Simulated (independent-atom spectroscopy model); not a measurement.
**CeBPt₃: X-ray fluorescence**

Material: CeBPt₃, density 15.022 g/cm³ (from a cell in the Crystallography Open Database). Calculated with the Sherman equation for a thick sample under monochromatic light: primary fluorescence only, ideal detector. Only a fixed set of main lines is modelled (Kα, Kβ; from Sc Lℓ, Lη, Lα, Lβ1-4,6,15, Lγ1-3; from Gd Mα and Mβ, which are rough), and Siegbahn partners within 80 eV are merged at their weighted mean. Lines under 1 keV or 0.3 % are left out.

Conditions: 17.479 keV photons, incidence 45°, take-off 45° from the surface.

```tsv
energy (keV)	assignment	relative intensity	depth (μm)
2.050	Pt Mα1,2	2.9	0.34
2.127	Pt Mβ	1.5	0.34
4.838	Ce Lα1,2	1.4	0.67
5.263	Ce Lβ1	0.98	0.80
5.363	Ce Lβ3	0.33	0.83
5.613	Ce Lβ2,15	0.31	0.91
8.266	Pt Lℓ	4.4	1.5
9.362	Pt Lα2	11.2	1.9
9.443	Pt Lα1	100.0	1.9
9.975	Pt Lη	1.9	2.1
10.840	Pt Lβ6	1.6	2.4
10.854	Pt Lβ4	7.3	2.4
11.071	Pt Lβ1	80.4	2.4
11.235	Pt Lβ3	9.0	2.5
11.248	Pt Lβ2,15	26.4	2.5
12.942	Pt Lγ1	13.3	2.1
13.273	Pt Lγ2	1.7	2.1
13.361	Pt Lγ3	1.8	1.8
```

The depth is the 1/e sampling depth of each line in this geometry.

**Question.** How do the shares of the listed intensity compare with the atomic fractions?

**Answer.** Pt: 98.9 % of the intensity, 60.0 % of the atoms; Ce: 1.1 % of the intensity, 20.0 % of the atoms. Excitation, fluorescence yield and absorption in the matrix differ from line to line. No peak is listed for B (not excited, outside the range or under the cut).
